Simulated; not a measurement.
Input file for the unnamed code:

Unnamed-code input:
```yaml
crystal:
  lattice:
    - [4.4524687289, 0.0, 0.0]
    - [-2.2262343645, 3.8559510288, 0.0]
    - [0.0, 0.0, 2.7678834955]
  atoms:
    - { symbol: Ti, position: [0.0, 0.0, 0.0] }
    - { symbol: Ti, position: [0.3333333333, 0.6666666667, 0.5] }
    - { symbol: Ti, position: [0.6666666667, 0.3333333333, 0.5] }
kpoints:
  mp_grid: { grid: [11, 11, 15] }
basis: { xc_grid: 2 }
hamiltonian:
  xc: lda
  pseudopotentials: { paw: { folder: ./paw }, kind: paw }
scf:
  occupations: { method: gaussian, width: 0.1 }
relax:
  f_tol: 0.01
  max_steps: 60
  cell: { stress_tol: 0.015 }
output: { eigenvalues: true }
```

Output (shortened):

```
Relaxation: its limit of steps is 60 (relax.max_steps)
Pseudopotentials: kind: paw
Pseudopotential: Ti, paw, valence charge 12
Functional definition: SPW92
Crystal: 3 atoms, lattice volume = 47.520 Å³
Basis set: ecut = 420 eV, 939 PW (Γ), exchange–correlation on 60×60×40 points (8 copies of the dense FFT grid, shifted against one another)
Bands: 22, of which v1, the nominal top of the filled ones, is band 18 counted from 1 (17 counted from 0)
Symmetry: 24 space group operations
Space group: P6/mmm (ITA 191), of the structure as read, at distance tolerance 3.6e-5 Å
k-points: 128 of 1815
PAW frozen core: Ti, regenerated for the run's functional, and the local potential with it
Initial density: superposition of atomic densities (chi_scale 0.1, normalization cell)
Initial wavefunctions: pseudopotential atomic-orbital guess
Eigensolver: davidson
Functional: x = slater, c = lda
all-band conjugate gradients solve this SCF's bands
the search or the solves at the SCF's close seem to have found levels that the self-consistency loop had missed (the run counts 1) …
SCF 1 converged in 8 iterations: F = -7351.004436 eV  dr2 = 2.87e-8
relax step   1: F+E_penalty+E_count = -7351.00443553 eV  Δ(F+E_penalty+E_count) = +0.000e0 eV  max|allowed force component| = 2.837e-16 eV/Å  Δτ_max = 0.0000 Å  P = +0.037 GPa  Ω = 47.520 Å³  (8 SCF iters, dr2 threshold 1.00e-7 eV, accepted)
density extrapolation: transplant  |δρ|_rms = 2.923e-2 e/Å³  SAD shift = 1.647e-3 e/Å³
Crystal: 3 atoms, lattice volume = 47.552 Å³
Initial density: handed on by an earlier stage of this run
Initial wavefunctions: those handed on with the density
SCF 2 converged in 6 iterations: F = -7351.004458 eV  dr2 = 6.08e-12
relax step   2: F+E_penalty+E_count = -7351.00445832 eV  Δ(F+E_penalty+E_count) = -2.279e-5 eV  max|allowed force component| = 2.837e-16 eV/Å  Δτ_max = 0.0000 Å  P = -0.057 GPa  Ω = 47.552 Å³  energy of the carried Pulay correction = -4.917e-6 eV  (6 SCF …
density extrapolation: transplant  |δρ|_rms = 2.922e-2 e/Å³  SAD shift = 5.198e-4 e/Å³
Crystal: 3 atoms, lattice volume = 47.533 Å³
SCF 3 converged in 6 iterations: F = -7351.004466 eV  dr2 = 3.40e-15
relax step   3: F+E_penalty+E_count = -7351.00446551 eV  Δ(F+E_penalty+E_count) = -7.192e-6 eV  max|allowed force component| = 4.441e-16 eV/Å  Δτ_max = 0.0000 Å  P = -0.003 GPa  Ω = 47.533 Å³  energy of the carried Pulay correction = -1.933e-6 eV  (6 SCF …
Crystal: 3 atoms, lattice volume = 47.533 Å³
Initial wavefunctions: pseudopotential atomic-orbital guess (no wavefunctions were taken with the density)
SCF 4 converged in 8 iterations: F = -7351.004468 eV  dr2 = 1.42e-17
relax step   4: F+E_penalty+E_count = -7351.00446782 eV  Δ(F+E_penalty+E_count) = -2.308e-6 eV  max|allowed force component| = 2.837e-16 eV/Å  Δτ_max = 0.0000 Å  P = -0.003 GPa  Ω = 47.533 Å³  stress off target by 4.17e-3 GPa  SCF on the basis re-selected at …
SCF converged after 8 iterations
Stability not checked: this state was not tested for a lower state beside it, because too few of the mixer's solves of this state at the end of the SCF gave a …
Free energy (F): -7351.004468 eV
Harris-Foulkes:  -7351.004468 eV  (|F-HF|=0.00e0)
Internal energy: -7350.989909 eV  (E = F + TS)
E sigma→0 (E₀):  -7350.997188 eV
Entropy (-TS):   -0.014559 eV (-4.853 meV/atom)
Fermi energy:    14.343107 eV
--- Per-component energies (eV) ---
  E_band       = -423.748410
  E_kinetic    = 849.729118
  E_local      = -2490.087122  (includes V_loc(G=0)·N_el)
  E_nonlocal   = 195.941593
  E_hartree    = 992.687249
  E_xc         = -347.205109
  E_vxc        = -437.510342  (∫ρ·V_xc dr)
  E_paw        = -2983.068873  (= ΣΔE_a)
  E_vpaw       = -527.195905  (= ΣTr[D̂ρ^β])
  E_aug_tail   = -0.000249  (compensation charges beyond the density's cutoff)
  E_ewald      = -3569.964368
  E_core_change = 0.977852  (= ΣΔE_core)
  E_smearing   = -0.014559  (= −TS)
  E_closure    = 0.000000  (closes the sum)
  Σ components = -7351.004468   (vs F -7351.004468, Δ=0.00e0)
--- Forces (eV/Å), atoms counted from 1 ---
  atom   1  Ti     0.00000000     0.00000000     0.00000000
  atom   2  Ti     0.00000000     0.00000000     0.00000000
  atom   3  Ti     0.00000000     0.00000000     0.00000000
  max |Σ_I F_I| component: 3.70e-17 eV/Å
--- Stress (GPa, compression-positive) ---
       -0.004169       0.000000       0.000000
        0.000000      -0.004169       0.000000
        0.000000       0.000000      -0.001878
  P = ⅓ Tr σ = -0.0034 GPa (-0.034 kbar)
  The stress holds the Pulay correction. Without it, at fixed plane waves, as pw.x and ABINIT print it: P = -0.0279 GPa
  The stress includes an estimate of the error left by incomplete SCF convergence (largest component  0.0000 GPa; it does not cover the PAW one-centre terms).
--- Band table (eV; the first three rows and the last of 128) ---
  k-point 0: bands = ["-41.7920", "-41.5244", "-41.3032", "-18.4601", "-18.4601", "-18.4068", "-18.4068", "-17.9995", "-17.7562", "-17.6569", "-17.6216", "-17.6216", "8.1891", "12.1577", "13.6404", "13.6404", "13.7526", "13.7526", "14.3495", "15.0663", "15.7037", "15.7037"]
  k-point 1: bands = ["-41.7876", "-41.5223", "-41.3001", "-18.4543", "-18.4543", "-18.4033", "-18.4033", "-18.0226", "-17.7848", "-17.6802", "-17.6224", "-17.6224", "8.2971", "12.2473", "13.5549", "13.5549", "13.6919", "13.6919", "14.4942", "15.1601", "15.6599", "15.6599"]
  k-point 2: bands = ["-41.7751", "-41.5164", "-41.2915", "-18.4377", "-18.4377", "-18.3934", "-18.3934", "-18.0876", "-17.8653", "-17.7460", "-17.6249", "-17.6249", "8.6127", "12.4935", "13.3210", "13.3210", "13.5258", "13.5258", "14.9181", "15.4393", "15.5994", "15.5994"]
  k-point 127: bands = ["-41.6866", "-41.3702", "-41.3447", "-18.6927", "-18.5040", "-18.4542", "-18.2194", "-18.1493", "-18.1226", "-18.0268", "-17.9416", "-17.5499", "11.4786", "12.6312", "12.9343", "13.0903", "13.3218", "13.3514", "14.6949", "15.0042", "15.2266", "15.4006"]
  band table: 22 of 22 bands, residual norms ≤ 1.0e-3 eV
--- Relaxed structure (3 steps of the walk, 3 accepted, 1 SCFs on fresh bases) ---
  F+E_penalty+E_count = -7351.00446782 eV   max|allowed force component| = 2.837e-16 eV/Å   (the final SCF, on the basis selected at the relaxed cell)
to start a new deck from the relaxed geometry:
  cell:  # Å, volume = 47.5330 Å³
    - [4.450996914504507, 2.8858004742172976e-11, 0.0]
    - [-2.225498457277245, 3.854676400112627, 0.0]
    - [0.0, 0.0, 2.770447978897806]
  atoms:
    - { symbol: Ti, position: [0.0, 0.0, -1.8111358157653425e-71] }
    - { symbol: Ti, position: [0.3333333333333332, 0.6666666666666665, 0.49999999999999994] }
    - { symbol: Ti, position: [0.6666666666666665, 0.3333333333333333, 0.49999999999999994] }
```

Cost: about 25 core-seconds (a rough figure) on shared cores.

This is a known high-pressure phase of the composition, computed here at zero pressure and temperature. The cell was relaxed with LDA under the symmetry of its start; whether a distortion lowers the energy is not shown. The run is not spin-polarised.

Potentials: the earlier of the program's two PAW sets. The files were generated under PBE; for other functionals the program regenerates the frozen cores, and for LDA and PBEsol the local potential too.

The unnamed code is a plane-wave DFT program.
